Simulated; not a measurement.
ScGeO in space group P4/nmm (No. 129; Sc on 2c, Ge on 2a, O on 2c) under volume change, the unnamed program at the r²SCAN level (PAW), shape and atoms relaxed at each volume.

```
V (Å³/atom)  E − E(relaxed) (meV/atom)  P (GPa)
-----------  -------------------------  -------
12.800                            50.6    14.02
13.222                            21.1     8.51
13.644                             5.0     3.88
14.066                             0.0     0.00
14.488                             4.4    -3.23
14.910                            16.5    -5.90
15.332                            35.1    -8.11
```

Problem. What does a third-order Birch–Murnaghan fit give for V₀, B₀ and B′?

Solution. V₀ = 14.07 Å³/atom, B₀ = 117 GPa, B′ = 5.0.

The start of the workflow was typed in or built on a structure type; neither database checked (COD, Materials Project) lists it. Its standing as an ambient phase is unchecked. The cell was relaxed with r²SCAN under the symmetry of its start; its stability against distortions is not shown here. The run is not spin-polarised.

Potentials: the earlier of the program's two PAW sets. The files were generated under PBE; for other functionals the program regenerates the frozen cores, and for LDA and PBEsol the local potential too.
